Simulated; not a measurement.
Relaxing Li2Pd

Theory: DFT r2SCAN, scalar-relativistic, plane waves, PAW. Run with 500 eV cutoff, 12×12×16 k-mesh, Gaussian smearing of 0.10 eV, no spin polarisation.

What was changed: relaxed at 2 GPa.

Command:

```bash
dft run input.yaml --threads 1 --pin off --max-ram 2560MiB --backend cpu --events-out ev --progress --plain --runs-dir out
```

Input:

```yaml
crystal:
  lattice:
    - [4.2010310271, 0.0, 0.0]
    - [-2.1005155135, 3.6381995915, 0.0]
    - [0.0, 0.0, 2.6598279618]
  atoms:
    - { symbol: Li, position: [0.3333333333, 0.6666666667, 0.5] }
    - { symbol: Li, position: [0.6666666667, 0.3333333333, 0.5] }
    - { symbol: Pd, position: [0.0, 0.0, 0.0] }
basis:
  ecutwfc: 500
kpoints:
  mp_grid: { grid: [12, 12, 16] }
hamiltonian:
  xc: r2scan
scf:
  occupations: { method: gaussian, width: 0.1 }
output:
  forces: true
  stress: true
  eigenvalues: true
  write_density: true
  write_potential: true
  elf: true
  volumetric_format: npy
relax:
  adjacent_minimum: "off"
  f_tol: 0.008
  max_steps: 50
  cell: { stress_tol: 0.08, p_target: 2.0 }
```

F is the free energy. Steps run on the plane waves of an earlier cell, but the last one, and at times one on the way, on a freshly chosen basis, so a repeated geometry can differ a little in energy. The relaxation lowers the enthalpy F + PV at the target pressure, so F itself can rise.

Steps:

| step | F − F(1) (eV) | largest force component (eV/Å) | V (Å³/atom) | P (GPa) |
| --- | --- | --- | --- | --- |
| 1 | 0.0000 | 0.000 | 13.551 | 1.11 |
| 2 | 0.0055 | 0.000 | 13.332 | 2.02 |
| 3 | 0.0056 | 0.000 | 13.327 | 1.99 |
| 4 | 0.0060 | 0.000 | 13.327 | 1.98 |

Relaxed structure:

```xyz
3
Lattice="4.1660 0.0000 0.0000 -2.0830 3.6079 0.0000 0.0000 0.0000 2.6600" Properties=species:S:1:pos:R:3 pbc="T T T"
Li    0.0000    2.4053    1.3300
Li    2.0830    1.2026    1.3300
Pd    0.0000    0.0000    0.0000
```

The structure is hexagonal, space group P6/mmm (No. 191). The conventional cell has a = 4.166 Å, b = 4.166 Å, c = 2.660 Å, α = 90.00°, β = 90.00°, γ = 120.00°. Around Li (site symmetry -6m2) lie 5 Li at 2.41 to 2.66 Å and 6 Pd at 2.75 Å. Pd (site symmetry 6/mmm) has 2 Pd at 2.66 Å and 12 Li at 2.75 Å as nearest neighbours.

The run converged. The run took 59 s on 1 thread of Arm Neoverse V1, on a shared host, peak memory 0.51 GiB.